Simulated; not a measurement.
A starting guess for I:

```
CELL_PARAMETERS angstrom
      3.55953    -2.32998     0.00000
      3.55953     2.32998     0.00000
      0.00000     0.00000     9.79560
ATOMIC_POSITIONS crystal
  I  0.84515 0.15485 0.11750
  I  0.15485 0.84515 0.88250
  I  0.34515 0.65485 0.38250
  I  0.65485 0.34515 0.61750
```

What pressure and largest force component does the unnamed program at the r²SCAN level (PAW) find here?

1.3 GPa and 0.31 eV/Å.

Cell and atoms are relaxed under the start's symmetry. What changes?

The volume grows by 9.0 % and the energy changes by -17 meV/atom; space group Cmce. Structure at the end of this first relaxation, on a coarse k-mesh:
```
CELL_PARAMETERS angstrom
      3.87076    -2.32188     0.00000
      3.87076     2.32188     0.00000
      0.00000     0.00000     9.84953
ATOMIC_POSITIONS crystal
  I  0.84454 0.15546 0.12003
  I  0.15546 0.84454 0.87997
  I  0.34454 0.65546 0.37997
  I  0.65546 0.34454 0.62003
```

Symmetry was held in the r²SCAN relaxation. A crystal of weakly bound units computed without a dispersion correction: the cell and the soft elastic constants depend strongly on that. Spin–orbit coupling is left out wherever it is not named.

Potentials: the later of the program's two PAW sets.
